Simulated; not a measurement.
Relaxed-ion elastic tensor of CdTe (CsCl type, Pm-3m) in GPa (Voigt order), DFT-PBEsol with PAW potentials; density 7.85 g/cm³, 25.38 Å³ per atom.

```tsv
	1	2	3	4	5	6
1	53.0	56.2	56.2	0.0	0.0	0.0
2	56.2	53.0	56.2	0.0	0.0	0.0
3	56.2	56.2	53.0	0.0	0.0	0.0
4	0.0	0.0	0.0	-1.0	0.0	0.0
5	0.0	0.0	0.0	0.0	-1.0	0.0
6	0.0	0.0	0.0	0.0	0.0	-1.0
```

### Question
Is the crystal mechanically stable?

### Answer
No: the smallest eigenvalue of C is -3.2 GPa.

The start of the workflow was typed in or built on a structure type; neither database checked (COD, Materials Project) lists it. It is not the phase usual at ambient conditions (space group No. 216). The PBEsol relaxation kept the symmetry of its start. At this level the phase is mechanically unstable. As this level gives no gap, shear constants depend on the k-mesh and smearing (Fermi–Dirac, 0.1 eV here). Spin–orbit coupling is left out wherever it is not named.

Potentials: the earlier of the program's two PAW sets. The files were generated under PBE; for other functionals the program regenerates the frozen cores, and for LDA and PBEsol the local potential too.
